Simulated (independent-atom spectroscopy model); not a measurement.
## Angle-resolved photoemission from 1.1 nm IrO₂ on GaAs

Model calculation of the angle-resolved photoelectron peak ratio of a uniform film on a substrate, with effective attenuation lengths from TPP-2M inelastic mean free paths (nominal band gaps) corrected for elastic scattering by the single-scattering albedo, Dirac-Hartree-Slater cross sections, magic-angle geometry in the dipole approximation. Angles are from the surface normal. Film IrO₂ (11.41 g/cm³) on GaAs (5.32 g/cm³), photon energy 1486.7 eV, peaks Ir 4d5/2 (film) and Ga 2p3/2 (substrate).

Attenuation lengths: 1.33 nm for the film peak in the film, 0.587 nm for the substrate peak in the film and 0.826 nm in the substrate.

The ratio is R = R∞·[1 − exp(−d/(L_f cos θ))]/exp(−d/(L_s cos θ)), with L_f and L_s the first two lengths and R∞ = 1.134 the ratio of the bulk signals, which holds the third.

```
emission angle (°)  film/substrate ratio
                 0                  4.17
                10                  4.33
                20                  4.89
                30                  6.09
                40                  8.67
                45                  11.1
                50                  15.2
                55                  22.8
```
